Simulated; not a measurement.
How far is this Si2Ge3 from the hull?

Level of theory: DFT PBE, scalar-relativistic, plane waves, PAW. Settings: cutoff 420 eV, Γ-centred meshes spaced at most about 0.3 Å⁻¹, and about 0.25 Å⁻¹ or finer for metals (2π included), Gaussian smearing. No spin polarisation.

Energies over the elements count from the elements' standard structures at the same level, with no fitted energy shifts.

Temperature and zero-point effects are left out.

The competitors are the elements and 3 reference phases of this chemical system (from databases or known types: Si7Ge, SiGe, SiGe2), relaxed at the same level; other known phases may be missing.

The candidate was reached from: Si/Ge ordered on a cell of Si.

```cif
data_structure
_symmetry_space_group_name_H-M 'P 1'
_symmetry_Int_Tables_number 1
_cell_length_a 2.7991
_cell_length_b 2.7991
_cell_length_c 13.0244
_cell_angle_alpha 90.000
_cell_angle_beta 90.000
_cell_angle_gamma 120.000
_cell_volume 88.37
loop_
_atom_site_label
_atom_site_type_symbol
_atom_site_fract_x
_atom_site_fract_y
_atom_site_fract_z
_atom_site_occupancy
Si1 Si 0.00000 0.00000 0.59392 1
Si2 Si 0.00000 0.00000 0.40608 1
Ge1 Ge 0.00000 0.00000 0.79099 1
Ge2 Ge 0.00000 0.00000 0.00000 1
Ge3 Ge 0.00000 0.00000 0.20901 1
```

**Question.** Into what would it decompose?

**Answer.** Its formation energy is 0.310 eV/atom. The lowest competing mixture at this composition is this:

```json
{"phase": "Si", "space group": "-", "source": "element", "share of atoms": "0.4000", "ΔE_f (eV/atom)": "-0.0007"}
{"phase": "Ge", "space group": "-", "source": "element", "share of atoms": "0.6000", "ΔE_f (eV/atom)": "-0.0032"}
```

The lowest database cells of Si (-0.0007) and Ge (-0.0032) lie slightly below the reference, hence the non-zero entries.

The mixture lies at -0.002 eV/atom, and the candidate lies 0.31 eV/atom above it. The candidate matches no cell in the subsets of the Crystallography Open Database and the Materials Project at hand. A phase this far over the hull is unlikely to be made.
